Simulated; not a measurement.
MgTe (rock salt, Fm-3m) at seven volumes, PBEsol in a plane-wave PAW code, scaled uniformly. One row is withheld.

```
V (Å³/atom)  P (GPa)  gap on the k-mesh (eV)
-----------  -------  ----------------------
23.430          5.74                    0.49
24.202          3.52                    0.48
24.975          1.62                    0.46
25.747          0.00                    0.45
26.519         -1.39                    0.44
27.292         -2.57                    0.42
28.064             ?                       ?
```

Q: Fit the shown pressures and predict the withheld one.

A: P = (3/2)B₀(x^(7/2) − x^(5/2))[1 + (3/4)(B′ − 4)(x − 1)] with x = (V₀/V)^(2/3). Least squares on the six rows gives V₀ = 25.747 Å³/atom, B₀ = 49.9 GPa, B′ = 4.21. At V = 28.064, x = 0.9442 and P = -3.59 GPa. The run itself gave -3.59 GPa.

Q: Do the same for the gap.

A: A straight line in y = ln(V/V₀) is enough at this precision and gives E_g = 0.45 - 0.5y eV; at y = 0.0862 that is 0.41 eV. The run gave 0.41 eV.

The workflow started from a Materials Project entry (that database holds measured and hypothetical structures alike); the Crystallography Open Database copy checked does not list it. COD files the formula under space group No. 186, so this cell is another polymorph or a model. Its standing as an ambient phase is unchecked. The PBEsol relaxation kept the symmetry of its start; its stability against distortions is not shown here. Spin–orbit coupling is left out wherever it is not named.

Potentials: the later of the program's two PAW sets.
